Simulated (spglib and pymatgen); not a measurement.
A powder of CuRhO2 is trigonal.

Simulated powder pattern, Cu Kα, λ = 1.54184 Å (kinematic, ideal powder, no thermal factors, no anomalous dispersion; the 18 strongest lines at most, above 1 %, up to 2θ = 90°):

| 2θ (°) | I/Imax (%) |
|---|---|
| 15.58 | 22 |
| 31.45 | 32 |
| 35.19 | 100 |
| 39.80 | 45 |
| 42.98 | 7.6 |
| 50.69 | 1.4 |
| 55.09 | 29 |
| 59.95 | 24 |
| 62.36 | 2.6 |
| 64.82 | 18 |
| 65.65 | 4.2 |
| 69.28 | 19 |
| 71.46 | 11 |
| 74.40 | 7.1 |
| 76.57 | 1.1 |
| 85.81 | 7.5 |
| 88.07 | 4.5 |

**Question.** Assign Miller indices and find the cell.

**Answer.** Centring R, a = b = 3.086 Å, c = 17.065 Å, α = β = 90.00°, γ = 120.00°. Lines: 15.58° (0003), 31.45° (0006), 35.19° (0 1 -1 2), 39.80° (1 0 -1 4), 42.98° (0 1 -1 5), 50.69° (1 0 -1 7), 55.09° (0 1 -1 8), 59.95° (1 1 -2 0), 62.36° (1 1 -2 3), 64.82° (1 0 -1 10), 65.65° (0 0 0 12), 69.28° (1 1 -2 6), 71.46° (2 0 -2 2), 74.40° (0 2 -2 4), 76.57° (2 0 -2 5), 85.81° (2 0 -2 8), 88.07° (0 1 -1 14). The structure behind the pattern has space group R-3m, hexagonal axes (No. 166); the lines alone need not fix it.

The structure is the DFT-relaxed one (GGA, GGA+U or r2SCAN) of Materials Project entry mp-14116. Worked out with spglib and pymatgen to 0.01 Å.
